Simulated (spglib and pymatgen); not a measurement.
**BeI2: a form to analyse**

```yaml
crystal:
  lattice:
    - [-3.13147, 5.80335, 3.04783]
    - [3.13147, -5.80335, 3.04783]
    - [3.13147, 5.80335, -3.04783]
  atoms:
    - { symbol: Be, position: [0.25000, 0.25000, 0.00000] }
    - { symbol: Be, position: [0.75000, 0.75000, 0.00000] }
    - { symbol: I, position: [0.61537, 0.28703, 0.90240] }
    - { symbol: I, position: [0.38463, 0.71297, 0.09760] }
    - { symbol: I, position: [0.88463, 0.78703, 0.67166] }
    - { symbol: I, position: [0.11537, 0.21297, 0.32834] }
```

Question: Give the reciprocal lattice vectors (with 2π) and the volume of the Brillouin zone.

Answer: rows in 1/Å:
```
0.0000  0.5413  1.0308
1.0032  0.0000  1.0308
1.0032  0.5413  0.0000
```

Zone volume 1.120 Å⁻³.

Question: Reduce the Γ-centred 10×10×10 Monkhorst–Pack mesh by symmetry and time reversal: how many points are left?

Answer: 171 of 1000.

The structure is the DFT-relaxed one (GGA, GGA+U or r2SCAN) of Materials Project entry mp-570886. By spglib and pymatgen, symprec 0.01 Å.
